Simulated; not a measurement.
Relaxed SiO2 in the α-PbO2-type structure of seifertite, a high-pressure phase (space group Pbcn):

```yaml
crystal:
  lattice:
    - [4.08149, 0.00000, 0.00000]
    - [0.00000, 5.04073, 0.00000]
    - [0.00000, 0.00000, 4.49591]
  atoms:
    - { symbol: Si, position: [0.00000, 0.65209, 0.25000] }
    - { symbol: Si, position: [0.50000, 0.84791, 0.75000] }
    - { symbol: Si, position: [0.50000, 0.15209, 0.25000] }
    - { symbol: Si, position: [0.00000, 0.34791, 0.75000] }
    - { symbol: O, position: [0.76842, 0.38285, 0.08016] }
    - { symbol: O, position: [0.73158, 0.11715, 0.58016] }
    - { symbol: O, position: [0.73158, 0.88285, 0.08016] }
    - { symbol: O, position: [0.76842, 0.61715, 0.58016] }
    - { symbol: O, position: [0.23158, 0.61715, 0.91984] }
    - { symbol: O, position: [0.26842, 0.88285, 0.41984] }
    - { symbol: O, position: [0.26842, 0.11715, 0.91984] }
    - { symbol: O, position: [0.23158, 0.38285, 0.41984] }
```

A phonon eigenvector at Γ is frozen into this cell: atom i moves by Q times the vector below, so Q is the largest atomic displacement, in Å. The cell is held.

```json
[
 {"atom": "Si1", "x": "0.183", "y": "0.000", "z": "-0.160"},
 {"atom": "Si2", "x": "-0.183", "y": "0.000", "z": "-0.160"},
 {"atom": "Si3", "x": "-0.183", "y": "0.000", "z": "-0.160"},
 {"atom": "Si4", "x": "0.183", "y": "0.000", "z": "-0.160"},
 {"atom": "O5", "x": "0.594", "y": "-0.792", "z": "0.141"},
 {"atom": "O6", "x": "-0.594", "y": "0.792", "z": "0.141"},
 {"atom": "O7", "x": "-0.594", "y": "-0.792", "z": "0.141"},
 {"atom": "O8", "x": "0.594", "y": "0.792", "z": "0.141"},
 {"atom": "O9", "x": "0.594", "y": "-0.792", "z": "0.141"},
 {"atom": "O10", "x": "-0.594", "y": "0.792", "z": "0.141"},
 {"atom": "O11", "x": "-0.594", "y": "-0.792", "z": "0.141"},
 {"atom": "O12", "x": "0.594", "y": "0.792", "z": "0.141"}
]
```

All values below come from PBEsol (plane waves to 420 eV, PAW, scalar-relativistic). k mesh 7×5×6 (Γ-centred), Fermi-Dirac smearing 0.05 eV. Energies are smeared free energies. SiO2 was relaxed at zero pressure with its symmetry unable to fall. The relaxation of SiO2 began in Pca2_1 and ended in this group. ΔE is measured from the undisplaced structure.

```csv
Q (Å),ΔE (meV/cell)
-0.1000,withheld
-0.0833,227
-0.0667,145
-0.0500,82
-0.0333,36
-0.0167,9
0.0000,0
0.0167,9
0.0333,36
0.0500,82
0.0667,145
0.0833,227
0.1000,withheld
```

Fit an even polynomial form (powers 2, 4) to the given rows and predict ΔE at Q = -0.1000.

Least squares on the 11 given rows: ΔE = (32590)·Q² + (16070)·Q⁴, in meV/cell with Q in Å; root-mean-square residual 0.2 meV/cell. At -0.1000 the fit gives 328 meV/cell; the calculation gives 327 meV/cell, so the extrapolation is off by 1 (+0.3 %). The quadratic term alone would give 326 meV/cell. The Q⁴ coefficient is not resolved: within the given rows its term stays below 1 meV/cell, comparable to their rounding, so the mode is harmonic to this precision.

(For displaced atoms, the force is minus the slope of the energy, and its curvature is a force constant, which sets phonon frequencies.)
